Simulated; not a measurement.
HfO2:
```xyz
6
Lattice="3.5374 0.0000 0.0000 0.0000 3.5374 0.0000 0.0000 0.0000 5.1035" Properties=species:S:1:pos:R:3 pbc="T T T"
Hf     1.7687     1.7687     2.5517
Hf     0.0000     0.0000     0.0000
O      0.0000     1.7687     3.5908
O      0.0000     1.7687     1.0390
O      1.7687     0.0000     4.0645
O      1.7687     0.0000     1.5127
```

Cartesian axes are those of the cell as given.

Problem. Give the high-frequency dielectric tensor and the Born effective charge tensors of the independent atoms from DFPT, the unnamed program at the LDA level (PAW).

Solution. 
ε∞:
```
5.37  0.00  0.00
0.00  5.37  0.00
0.00  0.00  4.90
```
Z* of atom 1 (Hf), rows: field, columns: displacement, in e:
```
5.57  0.00  0.00
0.00  5.57  0.00
0.00  0.00  4.92
```
Z* of atom 3 (O), rows: field, columns: displacement, in e:
```
-3.41   0.00   0.00
 0.00  -2.16   0.00
 0.00   0.00  -2.46
```

Space group P4_2/nmc. This is a known high-temperature phase of the composition, computed here at zero pressure and temperature. Symmetry was held in the LDA relaxation; whether a distortion lowers the energy is not shown. No spin polarisation was allowed. Scalar-relativistic: spin–orbit coupling is off unless named, which matters more the heavier the elements.

Potentials: the earlier of the program's two PAW sets. The files were generated under PBE; for other functionals the program regenerates the frozen cores, and for LDA and PBEsol the local potential too.
